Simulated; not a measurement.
The relaxed structure here is a generated cell of W: the first start was made by placing the elements on the sites of a structure type, and the end was not matched to a known phase here, so it may be hypothetical. Known forms of W include space group No. 229.

A relaxed structure of W. Space group I4₁/amd (No. 141), AFLOW prototype A_tI4_141_a (A5, as in Sn). Computed with r2SCAN (plane waves to 500 eV, PAW, scalar-relativistic).

```xyz
2
Lattice="-2.5426 2.5426 1.3410 2.5426 -2.5426 1.3410 2.5426 2.5426 -1.3410" Properties=species:S:1:pos:R:3 pbc="T T T"
W      0.0000     2.5426     0.6705
W      0.0000     0.0000     0.0000
```

For W, the volume per atom is 17.34 Å³, the band gap is zero (metallic) and the density of states at the Fermi level is about 0.98 states/eV/atom (0.05 eV Fermi–Dirac broadening, 19×19×19 k-mesh). The shortest distances comes out as W–W 2.63 Å and the k-mesh comes out as 19×19×19.

Band energies at high-symmetry points (eV from the Fermi level; labels of this space group; no spin-orbit coupling), from −5 eV up to 2.7 eV:

| point | energies |
|---|---|
| Γ | -4.20 -3.96 -2.87 2.36 2.36 2.40 2.40 |
| X | -3.24 -3.24 -1.52 -1.52 0.51 0.51 |
| M | -2.80 -2.80 -0.87 -0.87 1.29 1.29 |
| Z | -4.24 -4.24 -3.46 -2.81 -1.25 -0.63 0.35 0.35 |
| Z0 | -4.24 -4.24 -3.46 -2.81 -1.25 -0.63 0.35 0.35 |
| P | -4.61 -4.61 -4.39 -4.39 -0.24 -0.24 2.42 2.42 |
| N | -3.54 -2.87 -0.35 -0.33 -0.29 2.15 |

No spin polarisation in the result.

The run could not lower the symmetry of its start; a shaken copy of this end point relaxes with r2SCAN to Fddd (No. 70), 0.90 eV/atom lower.
